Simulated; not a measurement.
Relaxed Cu$_{3}$N (ReO3 type, space group Pm-3m):

```
Cu3N
1.0
    3.78721     0.00000     0.00000
    0.00000     3.78721     0.00000
    0.00000     0.00000     3.78721
N Cu
1 3
Direct
  0.00000   0.00000   0.00000
  0.50000   0.00000   0.00000
  0.00000   0.00000   0.50000
  0.00000   0.50000   0.00000
```

In each cell atom 2 (Cu, nearest neighbour N at 1.894 Å; its periodic images, 3.8 Å or more away, move with it) moves by s·(1.000, 0.000, 0.000) (along Cartesian x), the rest being held.

The numbers are results of r2SCAN (plane waves to 500 eV, PAW, scalar-relativistic), not measurements. k mesh 7×7×7 (Γ-centred), Fermi-Dirac smearing 0.05 eV. The energy includes the smearing's −TS. Left out: 4 of 11 points, with atoms too close for the PAW data. Cu3N is run without spin polarisation. Cu3N was relaxed with its symmetry unable to fall. The zero of ΔE is the undisplaced structure.

```tsv
s (Å)	ΔE (meV/cell)
-0.342	1599
-0.228	623
-0.114	143
0.000	0
0.114	143
0.228	623
0.342	1599
```

### Question
What force constant k = d²E/ds² at s = 0 does the table give?

### Answer
21 eV/Å². It is the second difference of the nearest points, corrected with the next pair.

### Question
With k = 21.36 eV/Å² from the forces, is the well harmonic out to s = 0.342 Å?

### Answer
½ks² = 1249 meV/cell against the computed 1599 meV/cell, so the well is stiffer than harmonic there.

(For displaced atoms, the force is minus the slope of the energy, and its curvature is a force constant, which sets phonon frequencies.)
